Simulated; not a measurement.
Input:

Input:
```yaml
crystal:
  lattice:
    - [3.7249311344, 0.0, 0.0]
    - [0.0, 3.7249311344, 0.0]
    - [0.0, 0.0, 3.7249311344]
  atoms:
    - { symbol: Zn, position: [0.0, 0.0, 0.0] }
    - { symbol: Ni, position: [0.0, 0.5, 0.5] }
    - { symbol: Ni, position: [0.5, 0.0, 0.5] }
    - { symbol: Ni, position: [0.5, 0.5, 0.0] }
    - { symbol: N, position: [0.5, 0.5, 0.5] }
kpoints:
  mp_grid: { grid: [11, 11, 11] }
  band_path:
    path:
      - [[0.0, 0.0, 0.0], [0.0, 0.5, 0.0], [0.5, 0.5, 0.0], [0.0, 0.0, 0.0], [0.5, 0.5, 0.5], [0.0, 0.5, 0.0]]  # Γ-X-M-Γ-R-X
      - [[0.5, 0.5, 0.5], [0.5, 0.5, 0.0]]  # R-M
    npoints: 18
hamiltonian:
  xc: r2scan
  pseudopotentials: { paw: { folder: ./paw }, kind: paw }
scf:
  n_extra_bands: 10
  convergence: { dr2_threshold: 0.0000000001 }
  occupations: { method: gaussian, width: 0.05 }
checkpoint: { write: metal.run }
output:
  forces: true
  stress: true
  eigenvalues: true
  cutoff_correction: 700 eV
  dos:
    e_range: [-15.0, 12.0]
    de: 0.05
    nscf_kmesh: { grid: [17, 17, 17] }
    projected: { site_lists: { cell: [N, Ni, Zn] } }
```

Output (shortened):

```
Pseudopotential: Zn, paw, valence charge 12
Pseudopotential: Ni, paw, valence charge 18
Pseudopotential: N, paw, valence charge 5
Functional definition: r2SCAN
Crystal: 5 atoms, lattice volume = 51.684 Å³
Basis set: ecut = 500 eV, 1357 PW (Γ), exchange–correlation on 120×120×120 points (64 copies of the dense FFT grid, shifted against one another)
Bands: 46, of which v1, the nominal top of the filled ones, is band 36 counted from 1 (35 counted from 0)
Symmetry: 48 space group operations
Space group: Pm-3m (ITA 221), of the structure as read, at distance tolerance 3.7e-5 Å
k-points: 56 of 1331
SCF iter   1: F=—  HF=-21248.187894 eV  |F-HF|=—  |Δ(HF+E_count)|=         —  Δρ=1.53e-1  dr2=8.12e0  dr2_τ=2.15e-1  ethr=3.10e-3  ⟨swp⟩=5.1  Hψ=10352  notcnv=0  defer=12
preconditioner: auto → Kerker (q_TF=auto, 2.877 Å⁻¹)
SCF iter   2: F=—  HF=-21247.683228 eV  |F-HF|=—  |Δ(HF+E_count)|=   5.05e-1  Δρ=9.42e-2  dr2=1.76e0  dr2_τ=1.49e-1  ethr=3.10e-3  ⟨swp⟩=3.1  Hψ=5741  notcnv=0  defer=218
SCF iter   3: F=—  HF=-21247.259460 eV  |F-HF|=—  |Δ(HF+E_count)|=   4.24e-1  Δρ=3.36e-2  dr2=4.32e-1  dr2_τ=8.51e-3  ethr=2.47e-3  ⟨swp⟩=3.2  Hψ=4592  notcnv=0  defer=214
SCF iter   4: F=—  HF=-21247.197919 eV  |F-HF|=—  |Δ(HF+E_count)|=   6.15e-2  Δρ=1.29e-2  dr2=3.09e-2  dr2_τ=2.50e-3  ethr=6.09e-4  ⟨swp⟩=2.3  Hψ=3498  notcnv=0  defer=214
SCF iter   5: F=—  HF=-21247.205202 eV  |F-HF|=—  |Δ(HF+E_count)|=   7.28e-3  Δρ=8.66e-3  dr2=1.84e-2  dr2_τ=6.48e-4  ethr=4.36e-5  ⟨swp⟩=2.0  Hψ=4460  notcnv=0  defer=222
SCF iter   6: F=—  HF=-21247.208003 eV  |F-HF|=—  |Δ(HF+E_count)|=   2.80e-3  Δρ=4.24e-3  dr2=3.81e-3  dr2_τ=8.84e-5  ethr=2.59e-5  ⟨swp⟩=2.0  Hψ=3950  notcnv=0  defer=222
SCF iter   7: F=—  HF=-21247.205986 eV  |F-HF|=—  |Δ(HF+E_count)|=   2.02e-3  Δρ=9.22e-4  dr2=2.19e-4  dr2_τ=1.04e-5  ethr=5.37e-6  ⟨swp⟩=2.0  Hψ=4511  notcnv=0  defer=222
SCF iter   8: F=—  HF=-21247.206258 eV  |F-HF|=—  |Δ(HF+E_count)|=   2.72e-4  Δρ=8.47e-4  dr2=2.32e-4  dr2_τ=2.72e-6  ethr=3.09e-7  ⟨swp⟩=2.0  Hψ=4349  notcnv=0  defer=222
SCF iter  14: F=-21247.206274 eV  HF=-21247.206274 eV  |F-HF|=2.18e-11  |Δ(HF+E_count)|=  1.31e-10  Δρ=6.02e-7  dr2=9.47e-11  dr2_τ=2.64e-12  ethr=1.00e-12  ⟨swp⟩=9.8  Hψ=13666  notcnv=0
SCF 1 converged in 14 iterations: F = -21247.206274 eV  dr2 = 9.47e-11
NSCF: frozen V_eff on 110 k-points
NSCF: frozen V_eff on 165 k-points
SCF converged after 14 iterations
Free energy (F): -21247.206274 eV
Harris-Foulkes:  -21247.206274 eV  (|F-HF|=2.18e-11)
Internal energy: -21247.202389 eV  (E = F + TS)
E sigma→0 (E₀):  -21247.204332 eV
Entropy (-TS):   -0.003885 eV (-0.777 meV/atom)
Estimated correction to a cutoff of 700 eV: -0.010228 eV
Fermi energy:    16.034919 eV
--- Per-component energies (eV) ---
  E_band       = -904.999421
  E_kinetic    = 1299.652077
  E_local      = -10927.619858  (includes V_loc(G=0)·N_el)
  E_nonlocal   = 521.472754
  E_hartree    = 5567.789396
  E_xc         = -455.277101
  E_vxc        = -615.883644  (∫ρ·V_xc dr)
  E_paw        = -7060.523965  (= ΣΔE_a)
  E_vpaw       = -2357.784284  (= ΣTr[D̂ρ^β])
  E_aug_tail   = 0.001448  (compensation charges beyond the density's cutoff)
  E_vtau       = 39.583003  (kinetic-family band-sum trace: ∫τ·v_τ [+ j·A + Jᵃ·Aᵃ] dr)
  E_ewald      = -10191.584756
  E_core_change = -1.112384  (= ΣΔE_core)
  E_smearing   = -0.003885  (= −TS)
  E_closure    =  0.000000  (closes the sum)
  Σ components = -21247.206274   (vs F -21247.206274, Δ=0.00e0)
  [band-id]    e_kinetic+e_local+e_nonlocal+2·e_hartree+e_vxc+e_vpaw+e_augmentation_tail+e_vtau = -904.999712   (vs E_band -904.999421, Δ=-2.91e-4)
--- Forces (eV/Å), atoms counted from 1 ---
  atom   1  Zn     0.00000000     0.00000000     0.00000000
  atom   2  Ni     0.00000000     0.00000000     0.00000000
  atom   3  Ni     0.00000000     0.00000000     0.00000000
  atom   4  Ni     0.00000000     0.00000000     0.00000000
  atom   5  N      0.00000000     0.00000000     0.00000000
  max |Σ_I F_I| component: 0.0 eV/Å
--- Stress (GPa, compression-positive) ---
       -0.001744       0.000000       0.000000
        0.000000      -0.001744       0.000000
        0.000000       0.000000      -0.001744
  P = ⅓ Tr σ = -0.0017 GPa (-0.017 kbar)
--- Band table (eV; the first three rows and the last of 56) ---
  k-point 0: bands = ["-90.8786", "-90.8622", "-90.8622", "-50.2118", "-50.2118", "-50.2118", "-49.5895", "-49.5895", "-49.5895", "-49.5804", "-49.5804", "-49.5804", "-2.5905", "7.7930", "8.3652", "8.3652", "8.5744", "8.5744", "8.5744", "10.5567", "10.5567", …
  k-point 1: bands = ["-90.8783", "-90.8625", "-90.8622", "-50.2117", "-50.2117", "-50.2116", "-49.5898", "-49.5894", "-49.5894", "-49.5806", "-49.5806", "-49.5804", "-2.5524", "7.8200", "8.3743", "8.3802", "8.5675", "8.5675", "8.5782", "10.3389", "10.5181", …
  k-point 2: bands = ["-90.8775", "-90.8633", "-90.8622", "-50.2113", "-50.2113", "-50.2112", "-49.5907", "-49.5890", "-49.5890", "-49.5813", "-49.5813", "-49.5806", "-2.4472", "7.8197", "8.3985", "8.4554", "8.5480", "8.5480", "8.5882", "9.9140", "10.4269", …
  k-point 55: bands = ["-90.8679", "-90.8675", "-90.8675", "-50.2917", "-50.1682", "-50.1682", "-49.6219", "-49.6217", "-49.6217", "-49.5523", "-49.5523", "-49.5521", "-1.0321", "7.2694", "7.2694", "7.2884", "8.7730", "8.7730", "8.8029", "8.8255", "8.8255", …
```

Cost: about 90 core-seconds (a rough figure) on shared cores.

The first step of the workflow began from a Materials Project structure, measured or hypothetical; the Crystallography Open Database copy checked does not list it. Whether it is the stable phase at ambient conditions was not checked. The cell was relaxed with r²SCAN under the symmetry of its start; whether a distortion lowers the energy is not shown. No spin polarisation was allowed. With an odd number of electrons in the cell and no spin polarisation, the count alone makes it a metal.

Potentials: the earlier of the program's two PAW sets. The files were generated under PBE; for other functionals the program regenerates the frozen cores, and for LDA and PBEsol the local potential too.

The program is a plane-wave DFT code.
